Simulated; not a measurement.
According to plane-wave PAW r²SCAN, TaRu in the L1₀ or tetragonal B2 structure (P4/mmm) relaxes to a = 3.046 Å, c = 3.391 Å. Its formation energy from the elements is -34 kJ/mol of atoms, with no fitted shifts.

Electronic character: metallic (no gap). Gap from r²SCAN with spin–orbit coupling: none (metallic).

An equation-of-state fit gives a bulk modulus of 2680 kbar. The relaxed-ion elastic constants in GPa are C11 = 415, C12 = 192, C13 = 209, C33 = 376, C44 = 71.7, C66 = 69.6. The elastic constants imply a Debye temperature near 312 K. The highest mode at Γ lies at 154 cm⁻¹. Bader charges are Ta +1.20, Ru -1.20 e.

The workflow started from a Materials Project entry (that database holds measured and hypothetical structures alike); the Crystallography Open Database files this formula in space group No. 123, but the cells were not matched. Whether it is the stable phase at ambient conditions was not checked. The cell was relaxed with r²SCAN under the symmetry of its start; whether a distortion lowers the energy is not shown. The run is not spin-polarised. As this level gives no gap, shear constants depend on the k-mesh and smearing (Fermi–Dirac, 0.1 eV here). As this level gives no gap, phonon frequencies hold no LO–TO term and depend on the k-mesh and smearing (Fermi–Dirac, 0.1 eV here). Axis ratios of metals converge slowly with the k-mesh, so a and c are less sure than the volume. The references are the lowest solids computed at this level, not always the standard phases. Spin–orbit coupling is left out wherever it is not named.

Potentials: the earlier of the program's two PAW sets. The files were generated under PBE; for other functionals the program regenerates the frozen cores, and for LDA and PBEsol the local potential too.
